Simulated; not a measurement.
AgBr (rock salt, Fm-3m) at seven volumes, PBE in a plane-wave PAW code, scaled uniformly. One row is withheld.

```csv
V (Å³/atom),P (GPa),gap on the k-mesh (eV)
22.667,4.71,0.67
23.414,2.83,0.67
24.161,1.28,0.68
24.908,0.00,0.69
25.656,?,?
26.403,-1.93,0.72
27.150,-2.65,0.74
```

Fit the shown pressures and predict the withheld one.

P = (3/2)B₀(x^(7/2) − x^(5/2))[1 + (3/4)(B′ − 4)(x − 1)] with x = (V₀/V)^(2/3). Least squares on the six rows gives V₀ = 24.908 Å³/atom, B₀ = 38.8 GPa, B′ = 5.39. At V = 25.656, x = 0.9805 and P = -1.06 GPa. The run itself gave -1.06 GPa.

Do the same for the gap.

A parabola in y = ln(V/V₀) gives E_g = 0.69 + (0.4)y + (2)y² eV; at y = 0.0296 that is 0.70 eV. The run gave 0.70 eV.

Symmetry was held in the PBE relaxation. No spin polarisation was allowed. Scalar-relativistic: spin–orbit coupling is off unless named, which matters more the heavier the elements.

Potentials: the later of the program's two PAW sets.
